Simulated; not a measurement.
MoPd:
```cif
data_MoPd
_chemical_formula_sum 'Pd1 Mo1'
_space_group_name_H-M_alt 'Pm-3m'
_space_group_IT_number 221
_space_group_name_Hall '-P 4 2 3'
_cell_length_a 3.11978
_cell_length_b 3.11978
_cell_length_c 3.11978
_cell_angle_alpha 90.000
_cell_angle_beta 90.000
_cell_angle_gamma 90.000
loop_
_atom_site_label
_atom_site_type_symbol
_atom_site_symmetry_multiplicity
_atom_site_Wyckoff_symbol
_atom_site_fract_x
_atom_site_fract_y
_atom_site_fract_z
_atom_site_occupancy
Pd1 Pd 1 a 0.00000 0.00000 0.00000 1
Mo1 Mo 1 b 0.50000 0.50000 0.50000 1
```

Relaxed with PBEsol.

Q: Which orbitals make up the states near the Fermi level at the PBEsol level (PAW)?

A: Within 0.5 eV of the Fermi level: Mo 4d 72 %, Pd 4d 20 %, outside the projected shells 6 %. Projections are on Löwdin-orthogonalised atomic valence shells; empty p or d shells of many metals are not among them.

Q: Tabulate the density of states.

A: States/eV per cell of 2 atoms, in 0.25 eV bins, energy from the Fermi level.

| E (eV) | total | Pd 4d | Mo 4d | Mo 5s |
|---|---|---|---|---|
| -7.80 | 0.00 | 0.00 | 0.00 | 0.00 |
| -7.55 | 0.05 | 0.00 | 0.00 | 0.04 |
| -7.30 | 0.09 | 0.00 | 0.00 | 0.07 |
| -7.05 | 0.12 | 0.00 | 0.00 | 0.10 |
| -6.80 | 0.15 | 0.00 | 0.00 | 0.13 |
| -6.55 | 0.19 | 0.01 | 0.00 | 0.16 |
| -6.30 | 0.24 | 0.01 | 0.01 | 0.19 |
| -6.05 | 0.31 | 0.03 | 0.02 | 0.22 |
| -5.80 | 1.26 | 0.56 | 0.34 | 0.31 |
| -5.55 | 2.49 | 1.27 | 0.69 | 0.43 |
| -5.30 | 3.05 | 1.74 | 0.82 | 0.38 |
| -5.05 | 4.25 | 2.75 | 1.06 | 0.31 |
| -4.80 | 3.34 | 2.17 | 0.96 | 0.10 |
| -4.55 | 3.89 | 2.79 | 0.99 | 0.05 |
| -4.30 | 5.36 | 4.12 | 1.13 | 0.04 |
| -4.05 | 3.70 | 2.83 | 0.81 | 0.01 |
| -3.80 | 2.83 | 2.18 | 0.56 | 0.04 |
| -3.55 | 4.03 | 3.25 | 0.57 | 0.11 |
| -3.30 | 3.29 | 2.50 | 0.52 | 0.17 |
| -3.05 | 3.09 | 2.29 | 0.51 | 0.19 |
| -2.80 | 1.79 | 1.05 | 0.47 | 0.19 |
| -2.55 | 1.18 | 0.51 | 0.43 | 0.17 |
| -2.30 | 1.08 | 0.42 | 0.43 | 0.15 |
| -2.05 | 0.90 | 0.36 | 0.37 | 0.12 |
| -1.80 | 0.72 | 0.26 | 0.33 | 0.08 |
| -1.55 | 0.93 | 0.41 | 0.42 | 0.05 |
| -1.30 | 1.40 | 0.66 | 0.66 | 0.02 |
| -1.05 | 2.15 | 0.90 | 1.13 | 0.03 |
| -0.80 | 2.83 | 0.92 | 1.70 | 0.07 |
| -0.55 | 3.78 | 1.02 | 2.51 | 0.12 |
| -0.30 | 3.13 | 0.72 | 2.22 | 0.06 |
| -0.05 | 3.32 | 0.74 | 2.36 | 0.04 |
| 0.20 | 3.34 | 0.56 | 2.46 | 0.07 |
| 0.45 | 2.73 | 0.37 | 2.00 | 0.09 |
| 0.70 | 1.80 | 0.22 | 1.24 | 0.07 |
| 0.95 | 1.27 | 0.15 | 0.86 | 0.06 |
| 1.20 | 1.11 | 0.14 | 0.82 | 0.06 |
| 1.45 | 1.56 | 0.20 | 1.22 | 0.06 |
| 1.70 | 2.59 | 0.38 | 2.07 | 0.06 |
| 1.95 | 2.83 | 0.43 | 2.24 | 0.07 |
| 2.20 | 2.38 | 0.36 | 1.86 | 0.07 |
| 2.45 | 0.97 | 0.10 | 0.72 | 0.07 |
| 2.70 | 0.32 | 0.04 | 0.13 | 0.06 |
| 2.95 | 0.30 | 0.03 | 0.11 | 0.06 |
| 3.20 | 0.31 | 0.03 | 0.10 | 0.06 |
| 3.45 | 0.45 | 0.03 | 0.16 | 0.12 |
| 3.70 | 0.86 | 0.03 | 0.31 | 0.26 |
| 3.95 | 0.71 | 0.02 | 0.20 | 0.17 |
| 4.20 | 0.65 | 0.02 | 0.16 | 0.13 |
| 4.45 | 0.61 | 0.02 | 0.12 | 0.11 |
| 4.70 | 0.58 | 0.02 | 0.10 | 0.09 |

The start of the workflow was typed in or built on a structure type; neither database checked (COD, Materials Project) lists it. Its standing as an ambient phase is unchecked. The PBEsol relaxation kept the symmetry of its start. At this level the phase is mechanically unstable. The run is not spin-polarised. Its formation energy is positive at this level, so the cell may be metastable or incomplete. Spin–orbit coupling is left out wherever it is not named.

Potentials: the earlier of the program's two PAW sets. The files were generated under PBE; for other functionals the program regenerates the frozen cores, and for LDA and PBEsol the local potential too.
